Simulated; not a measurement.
**Field gradients at the nuclei in KZrPCO7**

The cell is a Materials Project structure (computed, not necessarily an observed phase), atoms as given.

Space group P2_1 (No. 4); a = 5.8625, b = 6.7141, c = 10.0506 Å, β = 90.77°.

| site | Wyckoff | site symmetry | x | y | z |
| --- | --- | --- | --- | --- | --- |
| K | 2a | 1 | 0.2534 | 0.5487 | 0.7822 |
| Zr | 2a | 1 | 0.7778 | 0.2240 | 0.6523 |
| P | 2a | 1 | 0.7286 | 0.7302 | 0.5502 |
| C | 2a | 1 | 0.7223 | 0.2694 | 0.9057 |
| O9 | 2a | 1 | 0.3049 | 0.7930 | 0.9745 |
| O10 | 2a | 1 | 0.9256 | 0.2587 | 0.8451 |
| O11 | 2a | 1 | 0.5517 | 0.2512 | 0.8150 |
| O12 | 2a | 1 | 0.7685 | 0.9150 | 0.6396 |
| O13 | 2a | 1 | 0.7708 | 0.5433 | 0.6357 |
| O14 | 2a | 1 | 0.1040 | 0.2380 | 0.5677 |
| O15 | 2a | 1 | 0.4803 | 0.7305 | 0.4953 |

One atom of each set is listed.

Method: Kohn–Sham DFT, PBE, plane waves and PAW, scalar-relativistic, 420 eV cutoff, Γ-centred 4×4×3 k-points, Fermi–Dirac smearing 0.02 eV.

Conventions: |V_zz| ≥ |V_yy| ≥ |V_xx|, η = (V_xx − V_yy)/V_zz, C_Q = eQV_zz/h.

K-41: I = 3/2, Q = 73.40 mb; 91Zr: I = 5/2, Q = -176.0 mb; 17O: I = 5/2, Q = -25.58 mb. Nuclear quadrupole moments: year-2017 set (Pyykkö).

Task: Give the quadrupolar parameters of the distinct sites.

Result: 

```
site  atoms                                                    first shell  V_zz (10²¹ V/m²)     η  C_Q (MHz)
   K      2                    3 O at 2.55–2.81 Å; also 2 O at 3.12–3.17 Å             -2.01  0.58      -3.56
  Zr      2                                             6 O at 2.08–2.15 Å              3.65  0.40      -15.6
   P      2                                             4 O at 1.54–1.55 Å             -0.83  0.50          –
   C      2                                             3 O at 1.23–1.35 Å              2.17  0.76          –
  O9      2                              1 C at 1.23 Å; also 1 K at 2.55 Å            -13.01  0.38       8.05
 O10      2   1 C at 1.35 Å, 1 Zr at 2.12 Å, angle 94°; also 1 K at 2.81 Å             10.77  0.41      -6.66
 O11      2   1 C at 1.35 Å, 1 Zr at 2.13 Å, angle 94°; also 1 K at 2.67 Å             10.88  0.37      -6.73
 O12      2                      1 P at 1.55 Å, 1 Zr at 2.08 Å, angle 147°              9.22  0.10      -5.70
 O13      2  1 P at 1.54 Å, 1 Zr at 2.15 Å, angle 149°; also 1 K at 3.17 Å              9.44  0.01      -5.84
 O14      2  1 P at 1.55 Å, 1 Zr at 2.11 Å, angle 154°; also 1 K at 3.12 Å              9.65  0.13      -5.97
 O15      2                      1 P at 1.55 Å, 1 Zr at 2.11 Å, angle 156°              9.40  0.30      -5.82
```

At O12, O13, O14 and O15 V_zz points along the shorter of its two bonds, to P (within 5°) in each case. At O10 and O11 V_zz points along the shorter of its two bonds, to C (within 9°) in each case.

P, C have no stable isotope with a ground-state quadrupole moment in the table, so no C_Q is given.

The largest force is 0.4 eV/Å, so the atoms aren't at the calculated equilibrium and relaxing them would move these values. Without spin–orbit coupling (the program notes it for Zr) the gradients can shift by some per cent, and by up to a factor of two, as the program warns.

Hardware: 1 thread of Intel Xeon Platinum 8259CL CPU @ 2.50GHz (Skylake/Cascade Lake) (x86_64; 4 cores open to the job, memory cap 2.5 GiB, no GPU), a shared host with a load of 0.5 a core. Wall time 1.8 min, CPU time 1.8 min, peak memory 0.99 GiB.
